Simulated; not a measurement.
TaRh3 (Cu3Au type), relaxed with PBEsol (plane waves, PAW): a = b = c = 3.8460 Å, α = β = γ = 90.00°.

* **ΔH_f (eV/atom)**: -0.62

**Question.** The same phase is relaxed and computed with r²SCAN in the same code. What are the cell and these values now?

**Answer.** a = b = c = 3.864 Å, α = β = γ = 90.00°.

- ΔH_f (eV/atom) = -0.65

Standing as an ambient phase not checked: TaRh3, Cu3Au type. All cells were relaxed under the symmetry of their starts (and spin orders); stability against distortions was not tested throughout. Rows with no word on spin ran without spin polarisation. Spin–orbit coupling is left out wherever it is not named.

Potentials: the later of the program's two PAW sets.

The program is a plane-wave DFT code.

Formation energies count from the lowest solids of the elements computed at the same level, not from gases.
